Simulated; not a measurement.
Ti$_{3}$C$_{2}$O$_{2}$:
```xyz
7
Lattice="3.0363 0.0000 0.0000 -1.5182 2.6296 0.0000 0.0000 0.0000 40.0000" Properties=species:S:1:pos:R:3 pbc="T T F"
O      0.0000     0.0000    16.5226
Ti     0.0000     1.7530    17.4283
C      1.5182     0.8765    18.7438
Ti     0.0000     0.0000    20.0000
C      0.0000     1.7530    21.2562
Ti     1.5182     0.8765    22.5717
O      0.0000     0.0000    23.4774
```
The layer is periodic in x and y and isolated along z.

Relaxed with PBE. Special points in fractions of this cell's reciprocal vectors: Γ (0.000, 0.000, 0.000); M (0.500, 0.000, 0.000); K (0.333, 0.333, 0.000).

Question: List the band energies nearest the Fermi level at these points for PBE (plane waves, PAW).

Answer: In eV from the Fermi level; about four levels below and three above (degenerate sets whole), none deeper than 8.9 eV; points with the same levels are listed once.

```
k                    below                above
-  -----------------------  -------------------
Γ  -3.00 -1.84 -1.84 -0.14  0.61 0.61 0.76 0.76
M  -2.28 -1.18 -0.90 -0.08       1.18 1.97 2.29
K  -3.02 -2.75 -2.75 -2.46  1.62 1.62 1.74 1.74
```

Space group P-3m1 (M3X2T2 MXene-type). The layer was typed in or built on a layer type; whether it exists free-standing was not checked. Symmetry was held in the PBE relaxation; its stability against distortions is not shown here. The run is not spin-polarised. Without spin polarisation and U, an open-shell compound can come out a false metal.

Potentials: the later of the program's two PAW sets.
